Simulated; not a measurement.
With DFT-PBEsol with PAW potentials, AlP in the NiAs type structure (P6_3/mmc) relaxes to a = 3.570 Å, c = 5.757 Å. Against the elements it lies at -0.41 eV/atom, with no fitted shifts.

Electronic character: metallic (no gap).

An equation-of-state fit gives a bulk modulus of 110 GPa. The relaxed-ion elastic constants in GPa are C11 = 182, C12 = 77.3, C13 = 67.8, C33 = 203, C44 = 44.5. The elastic constants imply a Debye temperature near 544 K. The highest mode at Γ lies at 423 cm^-1.

The start of the workflow was typed in or built on a structure type; neither database checked (COD, Materials Project) lists it. It is not the phase usual at ambient conditions (space group No. 216). The PBEsol relaxation kept the symmetry of its start; of distortions, only those at the zone centre were tested. As this level gives no gap, shear constants depend on the k-mesh and smearing (Fermi–Dirac, 0.1 eV here). As this level gives no gap, phonon frequencies hold no LO–TO term and depend on the k-mesh and smearing (Fermi–Dirac, 0.1 eV here). On the denser mesh and wider smearing of the elastic run this cell carries a stress of 0.5 GPa. The references are the lowest solids computed at this level, not always the standard phases.

Potentials: the earlier of the program's two PAW sets. The files were generated under PBE; for other functionals the program regenerates the frozen cores, and for LDA and PBEsol the local potential too.
